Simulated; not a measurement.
How far is this GaSb2 from the hull?

Theory: DFT PBE, scalar-relativistic, plane waves, PAW. All cells share a 420 eV cutoff and Γ-centred k meshes spaced at most about 0.3 Å⁻¹ (about 0.25 or finer for metals, 2π included). No spin polarisation.

Energies over the elements count from the elements' standard structures at the same level, with no fitted energy shifts.

These are static total energies at zero pressure. No dispersion correction is applied, so the spacing and binding between layers, chains or molecules are poorly described (GaSb2 P-3m1). Spin–orbit coupling, which can matter for Sb, is left out.

The competitors are the elements and 3 reference phases of this chemical system (from databases or known types: Ga3Sb, GaSb, GaSb3), relaxed at the same level; other known phases may be missing.

The candidate was reached from: ZnCu2 type (P-3m1).

```cif
data_structure
_symmetry_space_group_name_H-M 'P-3m1'
_symmetry_Int_Tables_number 164
_cell_length_a 3.3901
_cell_length_b 3.3901
_cell_length_c 7.8137
_cell_angle_alpha 90.000
_cell_angle_beta 90.000
_cell_angle_gamma 120.000
_cell_volume 77.77
loop_
_atom_site_label
_atom_site_type_symbol
_atom_site_symmetry_multiplicity
_atom_site_Wyckoff_symbol
_atom_site_fract_x
_atom_site_fract_y
_atom_site_fract_z
_atom_site_occupancy
Ga1 Ga 1 a 0.00000 0.00000 0.00000 1
Sb1 Sb 2 d 0.33333 0.66667 0.71329 1
```

The lowest competing mixture at this composition:

```json
{"phase": "Sb", "space group": "-", "source": "element", "share of atoms": "0.3333", "ΔE_f (eV/atom)": "-0.0015"}
{"phase": "GaSb", "space group": "F-43m (No. 216)", "source": "COD", "share of atoms": "0.6667", "ΔE_f (eV/atom)": "-0.166"}
```

The lowest database cell of Sb (-0.0015) lies slightly below the reference, hence the non-zero entry.

Problem. What are the hull's energy here, the candidate's formation energy and its margin?

Solution. The hull lies at -0.111 eV/atom, the weighted sum of the last column. The candidate has 0.174 eV/atom, which is 0.28 eV/atom above it (0.29 eV/atom from unrounded values). The candidate matches no cell in the subsets of the Crystallography Open Database and the Materials Project at hand. A phase this far over the hull is unlikely to be made. Shaken at random and relaxed again it fell by 74 meV/atom, so it probably isn't a firm minimum.
